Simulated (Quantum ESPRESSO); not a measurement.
```yaml
crystal:
  lattice:
    - [-3.56735, 3.56735, 3.14835]
    - [3.56735, -3.56735, 3.14835]
    - [3.56735, 3.56735, -3.14835]
  atoms:
    - { symbol: Y, position: [0.00000, 0.00000, 0.00000] }
    - { symbol: Y, position: [0.75000, 0.25000, 0.50000] }
    - { symbol: V, position: [0.50000, 0.50000, 0.00000] }
    - { symbol: V, position: [0.25000, 0.75000, 0.50000] }
    - { symbol: O, position: [0.07545, 0.76006, 0.68461] }
    - { symbol: O, position: [0.51006, 0.32545, 0.18461] }
    - { symbol: O, position: [0.07545, 0.39084, 0.31539] }
    - { symbol: O, position: [0.14084, 0.32545, 0.81539] }
    - { symbol: O, position: [0.67455, 0.85916, 0.18461] }
    - { symbol: O, position: [0.23994, 0.92455, 0.31539] }
    - { symbol: O, position: [0.67455, 0.48994, 0.81539] }
    - { symbol: O, position: [0.60916, 0.92455, 0.68461] }
```
The cell comes from the Materials Project (a computed structure). It is YVO4 in I4₁/amd; whether this form has been observed was not checked. Stability against distortions was not tested. The run has no spin polarisation.

A lattice sum over point charges, one formal value an element (Y +3, V +5, O -2), with no Sternheimer factor, costs far less than a self-consistent run. Taken along the main axis of each site's self-consistent tensor, it gives:

| site | V along that axis, point charges (a.u.) |
|---|---|
| Y (atoms 1, 2) | 0.045 |
| V (atoms 3, 4) | -0.032 |

Q: How do the values of a PBE PAW density (pw.x of a modified build of Quantum ESPRESSO, JTH datasets) with the all-electron reconstruction of Petrilli and co-workers compare?

A: 
| site | Vzz, PAW (a.u.) | PAW over point charges |
|---|---|---|
| Y | 0.447 | 9.9 |
| V | -0.443 | 14 |
  Cores are frozen. Against all-electron runs on small test molecules, this scheme's |Vzz| missed by −2 to +6 % on O. Y, V had no test against all-electron runs. Where η passes 0.9 the sign of Vzz means little.
